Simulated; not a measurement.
TlCl (CsCl type, Pm-3m), a = 3.931 Å, b = 3.931 Å, c = 3.931 Å, α = 90.00°, β = 90.00°, γ = 90.00°.

Relaxed with r²SCAN+D4.

Question: Give the optical modes at the zone centre with their infrared and Raman activity from DFPT, plane-wave PAW r²SCAN+D4.

Answer: Transverse frequencies, without the LO–TO term; a row sums one degenerate level.

```json
[
 {"ω (cm⁻¹)": "19i", "degeneracy": "3", "IR ((D/Å)²/amu)": "8.74", "Raman (Å⁴/amu)": "0", "activity": "IR", "symmetry": "T1u"}
]
```

Question: How high does the top mode go among those that the LO–TO term moves?

Answer: 148 cm⁻¹ for q along x.

Symmetry was held in the r²SCAN+D4 relaxation; phonons on a q-mesh show weakly imaginary modes. Scalar-relativistic: spin–orbit coupling is off unless named, which matters more the heavier the elements.

Potentials: the later of the program's two PAW sets.
